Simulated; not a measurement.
# Relaxation of BaCaS2

Level of theory: DFT PBEsol, scalar-relativistic, plane waves, PAW. Run with 420 eV cutoff, 6×6×6 k-mesh, Gaussian smearing of 0.02 eV, no spin polarisation.

What was changed: 2 of 4 Ba sites taken by Ca, cell and atoms relaxed.

Command:

```bash
dft run input.yaml --threads 1 --pin off --max-ram 2560MiB --backend cpu --events-out ev --progress --plain --runs-dir out
```

Input:

```yaml
crystal:
  lattice:
    - [5.9827137978, 0.0, 0.0]
    - [0.0, -5.9827137978, 0.0]
    - [0.0, 0.0, -5.9827137978]
  atoms:
    - { symbol: Ba, position: [0.0, 0.0, 0.0] }
    - { symbol: Ba, position: [0.5, 0.5, 0.0] }
    - { symbol: Ca, position: [0.5, 0.0, 0.5] }
    - { symbol: Ca, position: [0.0, 0.5, 0.5] }
    - { symbol: S, position: [0.5, 0.0, 0.0] }
    - { symbol: S, position: [0.0, 0.5, 0.0] }
    - { symbol: S, position: [0.0, 0.0, 0.5] }
    - { symbol: S, position: [0.5, 0.5, 0.5] }
basis:
  ecutwfc: 420
kpoints:
  mp_grid: { grid: [6, 6, 6] }
hamiltonian:
  xc: pbesol
scf:
  occupations: { method: gaussian, width: 0.02 }
output:
  forces: true
  stress: true
  eigenvalues: true
relax:
  adjacent_minimum: "off"
  f_tol: 0.015
  max_steps: 60
  cell: { stress_tol: 0.15 }
```

F is the free energy. Steps run on the plane waves of an earlier cell, but the last one, and at times one on the way, on a freshly chosen basis, so a repeated geometry can differ a little in energy.

Steps:

```tsv
step	F − F(1) (eV)	largest force component (eV/Å)	V (Å³/atom)	P (GPa)
1	0.0000	0.000	26.767	1.81
2	-0.0158	0.000	28.363	-1.25
3	-0.0386	0.000	27.687	-0.07
4	-0.0387	0.000	27.687	-0.07
```

Relaxed structure:

```xyz
8
Lattice="6.0541 0.0000 0.0000 0.0000 -6.0541 0.0000 0.0000 0.0000 -6.0431" Properties=species:S:1:pos:R:3 pbc="T T T"
Ba    0.0000    0.0000    0.0000
Ba    3.0271   -3.0271    0.0000
Ca    3.0271    0.0000   -3.0215
Ca    0.0000   -3.0271   -3.0215
S     3.0271    0.0000    0.0000
S     0.0000   -3.0271    0.0000
S     0.0000    0.0000   -3.0215
S     3.0271   -3.0271   -3.0215
```

Symmetry: P4/mmm, No. 123, tetragonal system. The conventional cell has a = 4.281 Å, b = 4.281 Å, c = 6.043 Å, α = 90.00°, β = 90.00°, γ = 90.00°. Ba (site symmetry 4/mmm) has 6 S at 3.02 to 3.03 Å as nearest neighbours. Around Ca (site symmetry 4/mmm) lie 6 S at 3.02 to 3.03 Å. S (site symmetry 4/mmm) has 2 Ca at 3.02 Å and 4 Ba at 3.03 Å as nearest neighbours. S (site symmetry 4/mmm) has 2 Ba at 3.02 Å and 4 Ca at 3.03 Å as nearest neighbours.

The run converged. It took 94 s on 1 thread of Arm Neoverse V1, with other jobs on the host, peak memory 0.6 GiB.